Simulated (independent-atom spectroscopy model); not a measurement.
Simulated: angle-resolved photoelectron peak ratio of a uniform film on a substrate, with effective attenuation lengths from TPP-2M inelastic mean free paths (nominal band gaps) corrected for elastic scattering by the single-scattering albedo, Dirac-Hartree-Slater cross sections, magic-angle geometry in the dipole approximation. Angles are from the surface normal. Film SrTiO₃ (5.07 g/cm³) on SiC (3.21 g/cm³), photon energy 5414.7 eV, peaks Ti 1s (film) and Si 1s (substrate).

Attenuation lengths: 0.860 nm for the film peak in the film, 4.99 nm for the substrate peak in the film and 5.94 nm in the substrate.

Q: The model is R = R∞·[1 − exp(−d/(L_f cos θ))]/exp(−d/(L_s cos θ)), with L_f and L_s the lengths of the film and substrate peaks in the film, and R∞ = 0.2362 the ratio of the two bulk signals. How thick is the film?

| emission angle (°) | film/substrate ratio |
| --- | --- |
| 0 | 2.14 |
| 10 | 2.22 |
| 20 | 2.47 |
| 30 | 3.01 |
| 40 | 4.20 |
| 45 | 5.34 |
| 50 | 7.29 |
| 55 | 11.0 |

A: d = 11 nm. At normal emission 1 − exp(−d/L_f) = 1.00 and exp(−d/L_s) = 0.110, which gives R ≈ 2.14.
